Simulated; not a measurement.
A geometry of ScF₃ away from equilibrium: step 2 of the relaxation of a relaxed ScF3 cell, doubled along one cell vector, shaken by Gaussian noise of σ = 0.08 Å a coordinate. Computed with PBEsol (plane waves to 420 eV, PAW, scalar-relativistic). Γ-centred k-mesh 6×6×2 on the run's cell (coarser than for final values), Fermi–Dirac smearing 0.05 eV.

```
ScF3
1.0
    4.33887    -0.01614    -0.00057
   -2.18341     3.79645    -0.00117
   -0.00185    -0.00544    14.10365
F Sc
6 2
Direct
  0.98572   0.52776   0.00276
  0.02499   0.50852   0.50403
  0.45523   0.48202   0.00044
  0.50537   0.48900   0.49786
  0.51109   0.01338   0.00947
  0.51122   0.00175   0.50637
  0.97528   0.98413   0.00528
  0.02667   0.01794   0.50192
```

### Question
Predict the force on each atom, in eV/Å.

### Answer
```json
[
 {"atom": "F1", "Fx": "-0.99", "Fy": "1.54", "Fz": "-0.07"},
 {"atom": "F2", "Fx": "-0.85", "Fy": "-0.50", "Fz": "0.07"},
 {"atom": "F3", "Fx": "-0.26", "Fy": "-0.85", "Fz": "-0.24"},
 {"atom": "F4", "Fx": "0.06", "Fy": "0.03", "Fz": "-0.46"},
 {"atom": "F5", "Fx": "1.18", "Fy": "-0.38", "Fz": "0.46"},
 {"atom": "F6", "Fx": "0.60", "Fy": "-0.02", "Fz": "0.26"},
 {"atom": "Sc7", "Fx": "0.07", "Fy": "-0.32", "Fz": "-0.15"},
 {"atom": "Sc8", "Fx": "0.19", "Fy": "0.49", "Fz": "0.13"}
]
```

### Question
What is the pressure?

### Answer
+0.5 GPa, compression positive.

### Question
How much energy per atom can still be gained by relaxing?

### Answer
1.24 eV/atom; the path ends in P-1 (No. 2).

No spin polarisation in the result. Without a van der Waals term the distances between weakly bound units are poorly fixed.

Of the parent cell (P6/mmm (No. 191)): The first start was generated by a random draw of sites in a space group. A measured structure of ScF3 has the same space group, P6/mmm (No. 191); the sites were not compared with it.

The end of the path is a generated cell of ScF3: the first start was made by a random draw of sites in a space group, and the end was not matched to a known phase here, so it may be hypothetical.
